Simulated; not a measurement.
ScCuO2 (R-3m), relaxed and computed with several functionals (plane waves, PAW).

```tsv
functional	a (Å)	c (Å)	V (Å³/atom)	gap (eV)
PBE	3.244	17.145	13.02	2.24
LDA	3.167	16.757	12.13	2.18
PBEsol	3.202	16.933	12.53	2.19
HSE06	3.223	17.055	12.78	3.63
```

Standing as an ambient phase not checked: ScCuO2, R-3m (Sc on 3b, Cu on 3a, O on 6c). All cells were relaxed under the symmetry of their starts (and spin orders); stability against distortions was not tested throughout. Rows with no word on spin ran without spin polarisation.

Potentials: the later of the program's two PAW sets.

The program is a plane-wave DFT code.
